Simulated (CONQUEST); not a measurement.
A self-consistent single point of ZnS (F-43m, 8 atoms in the cell; from Materials Project mp-10695, changed as shown).

```
CELL_PARAMETERS angstrom
      5.27962     0.00000     0.00000
      0.00000     5.27962     0.00000
      0.00000     0.00000     5.27962
ATOMIC_POSITIONS crystal
  Zn 0.00000 0.00000 0.00000
  Zn 0.00000 0.50000 0.50000
  Zn 0.50000 0.00000 0.50000
  Zn 0.50000 0.50000 0.00000
  S  0.25000 0.25000 0.75000
  S  0.25000 0.75000 0.25000
  S  0.75000 0.25000 0.25000
  S  0.75000 0.75000 0.75000
```

Computed with PBE, numerical atomic orbitals double-zeta with polarisation (the shipped basis), PseudoDojo norm-conserving potentials made for PBE run with CONQUEST.

CONQUEST settings:

```
key                                             value
---------------------  ------------------------------
basis                                             DZP
Diag.MPMeshX, Y, Z                              6 6 6
potentials             PseudoDojo norm-conserving PBE
Grid.GridCutoff                                140 Ha
DM.SolutionMethod                              diagon
Diag.kT                                     0.0001 Ha
Diag.GammaCentred                                true
minE.SCTolerance                              1.0e-07
SC.MaxIters                                       100
SC.LinearMixingFactor                             0.5
AtomMove.TypeOfRun                             static
```

Q: Estimate, at this level of theory: gap on the k-point mesh and pressure.

A: The run gave:

- Gap on the k-point mesh: 2.72 eV
- Pressure: 10.65 GPa

The gap is read on the k-point mesh of the run and can differ from the gap over the whole zone at this level.

For comparison: a first run was changed to give this one (lattice scaled by 0.98), and from it to this one the free energy goes up by 53.5 meV/atom, the pressure goes from 4.79 to 10.65 GPa and the gap on the mesh goes from 2.387 to 2.725 eV.

The program uses no crystal symmetry, so grid and mesh can part values that symmetry would make equal. The atom-centred basis is finite, which shifts total energies, pressures and gaps against plane waves. The structure comes from a collection of computed structures, made at another level of theory; the collection holds predicted forms beside known ones.

Cost on one core: very roughly 100 core-seconds.
